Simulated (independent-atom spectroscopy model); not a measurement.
## X-ray reflectivity of Al₂O₃ / In / SiC

Simulated: specular X-ray reflectivity by Parratt recursion with Névot-Croce roughness and Henke factors; no beam divergence or background; θ is the grazing angle of incidence, not 2θ. Photon energy 17479.3 eV; layers from the top.

| layer | density (g/cm³) | thickness (nm) | roughness of its top (nm) |
| --- | --- | --- | --- |
| Al₂O₃ | 3.5 | 41.8 | 0.89 |
| In | 6.27 | 2.36 | 0.69 |
| SiC | 3.21 | substrate | 0.49 |

(θ (°), log₁₀ R): (0.060, 0.00), (0.070, 0.00), (0.080, 0.00), (0.090, 0.00), (0.100, 0.00), (0.110, 0.00), (0.120, -0.01), (0.130, -1.16), (0.140, -0.55), (0.150, -1.96), (0.160, -1.03), (0.170, -1.16), (0.180, -2.66), (0.190, -1.59), (0.200, -1.41), (0.210, -1.94), (0.220, -3.12), (0.230, -1.85), (0.240, -1.79), (0.250, -2.34), (0.260, -3.50), (0.270, -2.21), (0.280, -2.08), (0.290, -2.48), (0.300, -4.05), (0.310, -2.63), (0.320, -2.36), (0.330, -2.57), (0.340, -3.51), (0.350, -3.18), (0.360, -2.67), (0.370, -2.70), (0.380, -3.23), (0.390, -3.89), (0.400, -3.07), (0.410, -2.90), (0.420, -3.17), (0.430, -3.98), (0.440, -3.61), (0.450, -3.20), (0.460, -3.25), (0.470, -3.73), (0.480, -4.25), (0.490, -3.61), (0.500, -3.45), (0.510, -3.67), (0.520, -4.35), (0.530, -4.17), (0.540, -3.76), (0.550, -3.78)

The reflectivity stays below one half from 0.13° on. Away from its ends the grid shows 11 minima deeper than 0.02 in log₁₀ R, and log₁₀ R is -3.8 at 0.55°.
